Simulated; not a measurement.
From formation energies to a reaction energy: LaF4

Level of theory: DFT PBE, scalar-relativistic, plane waves, PAW. All cells share a 420 eV cutoff and Γ-centred k meshes spaced at most about 0.3 Å⁻¹ (about 0.25 or finer for metals, 2π included). No spin polarisation.

Formation energies are uncorrected and refer to the elements' standard structures at the same level (F₂ as a molecule).

These are static total energies at zero pressure. In LaF4 Fmmm an odd number of electrons in the primitive cell allows no gap without spin; a larger cell or a magnetic state could open one. A magnetic state wasn't ruled out in cells without spin, among them LaF4 Fmmm.

A trial structure of LaF4 (reached from: random cell; relaxed: space group Fmmm (No. 69), a = 4.237 Å, b = 7.141 Å, c = 10.029 Å) has a formation energy of -2.959 eV/atom. At its composition the lowest mixture among the elements and 2 reference phases computed alike (others may be missing) consists of these:

```tsv
phase	source	ΔE_f (eV/atom)
F2 (gas)	element	0.000
LaF3 (P-3c1)	Materials Project	-4.139
```

Task: Write the balanced decomposition and find its energy per atom, per formula unit and per mole of formula units.

Result: Balancing La and F gives 2 LaF4 → F2 + 2 LaF3. The left side holds 10 atoms, and the products take 2/10 (F2) and 8/10 (LaF3) of them. The mixture therefore lies at 2/10 × (0.000) + 8/10 × (-4.139) = -3.311 eV/atom. The reaction energy is -3.311 − (-2.959) = -0.352 eV/atom. Times 5 atoms that is -1.760 eV per LaF4, and times 96.485 it is -170 kJ per mole of LaF4. Decomposition is downhill, so the trial structure is unstable against this mixture. Entropy of the gas would favour the products further at finite temperature.
